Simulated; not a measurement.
How far is this TeAs from the hull?

Computed with DFT PBE, scalar-relativistic, plane waves, PAW. Settings: cutoff 420 eV, Γ-centred meshes spaced at most about 0.3 Å⁻¹, and about 0.25 Å⁻¹ or finer for metals (2π included), Gaussian smearing. No spin polarisation.

Formation energies are uncorrected and refer to the elements' standard structures at the same level.

All energies are static (0 K, no zero-point motion). No dispersion correction is applied, so the spacing and binding between layers, chains or molecules are poorly described (Te3As2 C2/m). Spin–orbit coupling, which can matter for Te, is left out. The reference forms of As and Te are held partly by dispersion forces, which this level lacks.

The competitors are the elements and 2 reference phases of this chemical system (from databases or known types: Te3As2, TeAs2), relaxed at the same level; other known phases may be missing.

The candidate was reached from: NaTl type (Fd-3m).

```
CELL_PARAMETERS angstrom
0.00000 3.62436 3.62436
3.62436 0.00000 3.62436
3.62436 3.62436 0.00000
ATOMIC_POSITIONS crystal
Te 0.50000 0.50000 0.50000
Te 0.75000 0.75000 0.75000
As 0.00000 0.00000 0.00000
As 0.25000 0.25000 0.25000
```

The lowest competing mixture at this composition:

| phase | space group | source | share of atoms | ΔE_f (eV/atom) |
| --- | --- | --- | --- | --- |
| As | - | element | 0.1667 | -0.0005 |
| Te3As2 | C2/m (No. 12) | COD | 0.8333 | -0.016 |

The lowest database cell of As (-0.0005) lies slightly below the reference, hence the non-zero entry.

Question: What are the hull's energy here, the candidate's formation energy and its margin?

Answer: The hull lies at -0.013 eV/atom, the weighted sum of the last column. The candidate has 0.478 eV/atom, which is 0.49 eV/atom above it. The candidate matches no cell in the subsets of the Crystallography Open Database and the Materials Project at hand. The margin is far too high for a likely synthesis. It has the NaTl (B32) type.
